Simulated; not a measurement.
InSb₂As₃ and its competing phases

Computed with an electronic-structure code, DFT PBE, scalar-relativistic, plane waves, PAW. All cells share a 420 eV cutoff and Γ-centred k meshes spaced at most about 0.3 Å⁻¹ (about 0.25 or finer for metals, 2π included). No spin polarisation.

Formation energies are uncorrected and refer to the elements' standard structures at the same level.

All energies are static (0 K, no zero-point motion). Spin–orbit coupling, which can matter for Sb, is left out. The reference form of As is held partly by dispersion forces, which this level lacks.

The competitors are the elements and 9 reference phases of this chemical system (from databases or known types, among them In2Sb, In2SbAs, In3As, In3Sb, In5Sb3, InAs, InSb, InSb3), relaxed at the same level; other known phases may be missing.

The candidate was reached from: random cell.

```cif
data_structure
_symmetry_space_group_name_H-M 'P6/mmm'
_symmetry_Int_Tables_number 191
_cell_length_a 7.1658
_cell_length_b 7.1658
_cell_length_c 3.9112
_cell_angle_alpha 90.000
_cell_angle_beta 90.000
_cell_angle_gamma 120.000
_cell_volume 173.93
loop_
_atom_site_label
_atom_site_type_symbol
_atom_site_symmetry_multiplicity
_atom_site_Wyckoff_symbol
_atom_site_fract_x
_atom_site_fract_y
_atom_site_fract_z
_atom_site_occupancy
In1 In 1 b 0.00000 0.00000 0.50000 1
Sb1 Sb 2 c 0.33333 0.66667 0.00000 1
As1 As 3 g 0.50000 0.00000 0.50000 1
```

Question: Where does it stand against these competitors?

Answer: Not stable. Its formation energy is 0.332 eV/atom. The lowest competing mixture at this composition is this:

```
phase      space group             source  share of atoms  ΔE_f (eV/atom)
 InAs  F-43m (No. 216)  Materials Project          0.3333          -0.244
 SbAs    R3m (No. 160)  Materials Project          0.6667          -0.010
```

The mixture lies at -0.088 eV/atom, and the candidate lies 0.42 eV/atom above it. The candidate matches no cell in the subsets of the Crystallography Open Database and the Materials Project at hand. The margin is far too high for a likely synthesis.
